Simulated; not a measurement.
In2Co3S2:
```
CELL_PARAMETERS angstrom
      2.65043     1.53023     4.60448
     -2.65043     1.53023     4.60448
      0.00000    -3.06045     4.60448
ATOMIC_POSITIONS crystal
  In 0.00000 0.00000 0.00000
  Co 0.50000 0.00000 0.00000
  Co 0.00000 0.50000 0.00000
  Co 0.00000 0.00000 0.50000
  S  0.27836 0.27836 0.27836
  S  0.72164 0.72164 0.72164
  In 0.50000 0.50000 0.50000
```
The run is spin-polarised; directions of the spins, atom by atom: 0 ↑ ↑ ↑ 0 0 0.

This is the r²SCAN-relaxed structure.

**Question.** All from the unnamed program at the r²SCAN level (PAW), unless another level is named. Estimate the electronic character.

**Answer.** metallic (no gap).

**Question.** Give the formation energy from the elements (no fitted shifts).

**Answer.** -0.33 eV/atom.

**Question.** What about the density of states at the Fermi level?

**Answer.** 0.20 states/eV per atom (mean over ±0.08 eV).

Space group R-3m. The workflow started from an entry of the Crystallography Open Database (COD). Whether it is the stable phase at ambient conditions was not checked. The r²SCAN relaxation kept the symmetry of its start; its stability against distortions is not shown here. Spin order of the final state: ferromagnetic, the only order run, not a proven ground state. Other orbital occupations within this spin state were not tried. No Hubbard U is applied. The compound may be a true metal, but semilocal functionals without U, or a wrong spin order, can also close a gap. The references are the lowest solids computed at this level, not always the standard phases. Spin–orbit coupling is left out wherever it is not named.

Potentials: the later of the program's two PAW sets.
